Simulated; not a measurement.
A starting guess for GeRh:

```yaml
crystal:
  lattice:
    - [3.39040, 0.00000, 0.00000]
    - [-1.69520, 2.93617, 0.00000]
    - [0.00000, 0.00000, 3.30886]
  atoms:
    - { symbol: Rh, position: [0.00000, 0.00000, 0.00000] }
    - { symbol: Ge, position: [0.66667, 0.33333, 0.50000] }
```

Question: What pressure does DFT-PBE with PAW potentials find here?

Answer: -5.8 GPa.

Question: Cell and atoms are relaxed under the start's symmetry. What changes?

Answer: The volume shrinks by 1.2 % and the energy changes by -93 meV/atom; space group P-6m2. Structure at the end of this first relaxation, on a coarse k-mesh:
```yaml
crystal:
  lattice:
    - [3.63894, 0.00000, 0.00000]
    - [-1.81947, 3.15141, 0.00000]
    - [0.00000, 0.00000, 2.83850]
  atoms:
    - { symbol: Rh, position: [0.00000, 0.00000, 0.00000] }
    - { symbol: Ge, position: [0.66667, 0.33333, 0.50000] }
```

A made-up cell: these elements were put on the sites of a structure type; neither database checked (COD, Materials Project) lists it. COD files the formula under space group No. 62, so this cell is another polymorph or a model. Its standing as an ambient phase is unchecked. The cell was relaxed with PBE under the symmetry of its start; whether a distortion lowers the energy is not shown. The run is not spin-polarised.

Potentials: the later of the program's two PAW sets.
